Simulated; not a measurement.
MoSe₂:
```cif
data_Mo2Se4
_chemical_formula_sum 'Mo2 Se4'
_space_group_name_H-M_alt 'P 1'
_space_group_IT_number 1
_cell_length_a 3.30775
_cell_length_b 3.30775
_cell_length_c 13.16815
_cell_angle_alpha 90.000
_cell_angle_beta 90.000
_cell_angle_gamma 120.000
loop_
_space_group_symop_operation_xyz
  'x, y, z'
loop_
_atom_site_label
_atom_site_type_symbol
_atom_site_fract_x
_atom_site_fract_y
_atom_site_fract_z
_atom_site_occupancy
Mo1 Mo 0.33333 0.66667 0.25000 1
Mo2 Mo 0.66667 0.33333 0.75000 1
Se1 Se 0.33333 0.66667 0.62429 1
Se2 Se 0.66667 0.33333 0.12429 1
Se3 Se 0.66667 0.33333 0.37571 1
Se4 Se 0.33333 0.66667 0.87571 1
```

Relaxed with r²SCAN+D4.

**Question.** Decompose the optical modes at the zone centre into irreducible representations, and say which are infrared and Raman allowed.

**Answer.** Point group 6/mmm: Γ_opt = A1g + A2u + 2B1g + B2u + E1g + E1u + 2E2g + E2u. Infrared: A2u, E1u. Raman: A1g, E1g, E2g.

**Question.** Assign frequencies (DFPT, the unnamed program at the r²SCAN+D4 level (PAW); without the LO–TO term).

**Answer.** E2g 23, B1g 41, E2u 168, E1g 170, B2u 244, A1g 248, E2g 287, E1u 287, A2u 353, B1g 355 cm⁻¹.

Subscripts of B labels follow the axes of the standard setting.

Space group P6_3/mmc. The cell was relaxed with r²SCAN+D4 under the symmetry of its start; of distortions, only those at the zone centre were tested. No spin polarisation was allowed.

Potentials: the later of the program's two PAW sets.
